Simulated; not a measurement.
**YB2, a database entry at a rescaled volume**

```
CELL_PARAMETERS angstrom
1.66802 2.88909 0.00000
-1.66802 2.88909 0.00000
0.00000 0.00000 3.88866
ATOMIC_POSITIONS crystal
Y 0.00000 0.00000 0.00000
B 0.33330 0.33340 0.50000
B 0.66660 0.66670 0.50000
```

Level: PBE, no spin polarisation; 420 eV; 12×12×9 Γ-centred mesh; fermi-dirac occupations (width 0.1 eV); the program, fixed geometry.

**Charges.** Bader charges in e: Y +1.57, B -0.79. In the mean Y gives up most and B takes most.
**Formation energy.** -0.57 eV an atom against the elements' usual phases (free molecules for gases, crystals otherwise, with no correction for O₂ or N₂), so it is bound against them; other compounds may still compete. Relaxing would lower it.
**At the Fermi level.** It is a metal, with about 1 states/eV a cell as the mean within 0.25 eV of the Fermi level, mostly Y d (63 %) and B p (33 %).
**Stress.** The pressure is -5.0 GPa (compression positive), so with the atoms held at these fractions the cell would first shrink. The principal stresses -5.4, -5.4, -4.1 GPa differ, so its shape would change too.

Origin: a database entry at a rescaled volume.

Time and hardware: the run behind this (3 atoms in its input) took 17 s on one thread (processor not recorded). The program was a development build.
